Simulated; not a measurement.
LiNbO$_{3}$:
```
CELL_PARAMETERS angstrom
      2.59111     1.49598     4.54949
     -2.59111     1.49598     4.54949
      0.00000    -2.99196     4.54949
ATOMIC_POSITIONS crystal
  Li 0.75000 0.75000 0.75000
  Li 0.25000 0.25000 0.25000
  Nb 0.00000 0.00000 0.00000
  Nb 0.50000 0.50000 0.50000
  O  0.62962 0.87038 0.25000
  O  0.37038 0.12962 0.75000
  O  0.25000 0.62962 0.87038
  O  0.75000 0.37038 0.12962
  O  0.87038 0.25000 0.62962
  O  0.12962 0.75000 0.37038
```

Relaxed with PBEsol. Special points in fractions of this cell's reciprocal vectors: Γ (0.000, 0.000, 0.000); T (0.500, 0.500, 0.500); H2 (0.761, 0.239, 0.500); H0 (0.500, -0.239, 0.239); L (0.500, 0.000, 0.000); S0 (0.369, -0.369, 0.000); S2 (0.631, 0.000, 0.369); F (0.500, 0.000, 0.500).

List the band energies nearest the valence-band maximum at these points for PBEsol with spin–orbit coupling in a plane-wave PAW code.

In eV from the valence-band maximum; about four levels below and three above (degenerate sets whole), none deeper than 8.9 eV; points with the same levels are listed once.

```json
[
 {"k": "Γ", "below": "-0.21 -0.21 -0.05 -0.05", "above": "2.57 2.57 2.62 2.62"},
 {"k": "T", "below": "-0.31 -0.31 -0.31 -0.31", "above": "4.23 4.23 4.23 4.23"},
 {"k": "H2", "below": "-0.36 -0.36 -0.36 -0.36", "above": "3.52 3.52 3.56 3.56"},
 {"k": "L", "below": "-0.24 -0.24 -0.24 -0.24", "above": "4.18 4.18 4.18 4.18"},
 {"k": "S0", "below": "-0.42 -0.42 -0.19 -0.19", "above": "3.13 3.13 3.77 3.77"},
 {"k": "F", "below": "-0.29 -0.29 -0.29 -0.29", "above": "2.55 2.55 3.67 3.67"}
]
```

Space group R-3c. The workflow started from a Materials Project entry (that database holds measured and hypothetical structures alike); the Crystallography Open Database files this formula in space group No. 167, but the cells were not matched. It is not the phase usual at ambient conditions (space group No. 161). The cell was relaxed with PBEsol under the symmetry of its start; whether a distortion lowers the energy is not shown. No spin polarisation was allowed.

Potentials: the later of the program's two PAW sets.
